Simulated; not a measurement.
## Relaxing a structure of Zn$_{3}$N$_{2}$

The start is a generated cell, Zn3N2 placed in the bixbyite structure type. The structure is fully relaxed (lattice and positions, P = 0) with PBEsol (plane waves to 420 eV, PAW, scalar-relativistic). The first steps use a coarse 3×3×3 k-mesh.

Input geometry:
```
Zn3N2
1.0
   -4.74219     4.74219     4.74219
    4.74219    -4.74219     4.74219
    4.74219     4.74219    -4.74219
N Zn
16 24
Cartesian
  2.37109   2.37109   2.37109
 -2.37109   2.37109   2.37109
  2.37109   2.37109  -2.37109
  2.37109  -2.37109   2.37109
  4.42446   0.00000   2.37109
  0.31773   0.00000   7.11328
  2.37109   4.42446   0.00000
  7.11328   0.31773   0.00000
  0.00000   2.37109   4.42446
  0.00000   7.11328   0.31773
  0.31773   4.74219   2.37109
  4.42446   4.74219  -2.37109
  2.37109   0.31773   4.74219
 -2.37109   4.42446   4.74219
  4.74219   2.37109   0.31773
  4.74219  -2.37109   4.42446
  3.70365   1.45016   3.63441
  5.78073   3.29203   3.63441
  1.03854   1.45016   5.84996
 -1.03854   3.29203   5.84996
  3.63441   3.70365   1.45016
  3.63441   5.78073   3.29203
  5.84996   1.03854   1.45016
  5.84996  -1.03854   3.29203
  1.45016   3.63441   3.70365
  3.29203   3.63441   5.78073
  1.45016   5.84996   1.03854
  3.29203   5.84996  -1.03854
  1.03854   3.29203   1.10778
 -1.03854   1.45016   1.10778
  3.70365   3.29203  -1.10778
  5.78073   1.45016  -1.10778
  1.10778   1.03854   3.29203
  1.10778  -1.03854   1.45016
 -1.10778   3.70365   3.29203
 -1.10778   5.78073   1.45016
  3.29203   1.10778   1.03854
  1.45016   1.10778  -1.03854
  3.29203  -1.10778   3.70365
  1.45016  -1.10778   5.78073
```

Problem. How does the volume change?

Solution. +6.6 %, from 10.66 to 11.37 Å³/atom.

Problem. How do the shortest distances between atoms change?

Solution. The closest pairs of elements (up to four, under 3.6 Å), start → end: N–Zn 1.99 → 1.98 Å; Zn–Zn 2.59 → 2.68 Å; N–N 3.14 → 3.29 Å.

The space group stays Ia-3 (No. 206) (the run could not lower it); the end is anti-bixbyite type, with 40 atoms in the primitive cell. Final values are on a 4×4×4 k-mesh of the relaxed cell. No spin polarisation in the result.

The run could not lose the symmetry of its start.
